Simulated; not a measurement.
Data:

TiGe₂:
```cif
data_Ge2Ti
_chemical_formula_sum 'Ti1 Ge2'
_space_group_name_H-M_alt 'P 1'
_space_group_IT_number 1
_cell_length_a 4.36989
_cell_length_b 4.36989
_cell_length_c 4.36989
_cell_angle_alpha 60.000
_cell_angle_beta 60.000
_cell_angle_gamma 60.000
loop_
_space_group_symop_operation_xyz
  'x, y, z'
loop_
_atom_site_label
_atom_site_type_symbol
_atom_site_fract_x
_atom_site_fract_y
_atom_site_fract_z
_atom_site_occupancy
Ti1 Ti 0.00000 0.00000 0.00000 1
Ge1 Ge 0.25000 0.25000 0.25000 1
Ge2 Ge 0.75000 0.75000 0.75000 1
```

This is the PBE-relaxed structure.

Problem. All from PBE (plane waves, PAW), unless another level is named. Estimate the electronic character.

Solution. metallic (no gap).

Problem. Predict the formation energy from the elements (no fitted shifts).

Solution. 0.073 eV/atom.

Problem. Predict the density of states at the Fermi level.

Solution. 1.5 states/eV per atom (mean over ±0.08 eV).

Space group Fm-3m (fluorite or antifluorite type). The cell is a constructed one: a structure type filled with these elements; neither database checked (COD, Materials Project) lists it. COD files the formula under space group No. 70, so this cell is another polymorph or a model. Whether it is the stable phase at ambient conditions was not checked. The cell keeps a stress of up to 0.2 GPa. The cell was relaxed with PBE under the symmetry of its start; its stability against distortions is not shown here. No spin polarisation was allowed. The references are the lowest solids computed at this level, not always the standard phases. Spin–orbit coupling is left out wherever it is not named.

Potentials: the later of the program's two PAW sets.
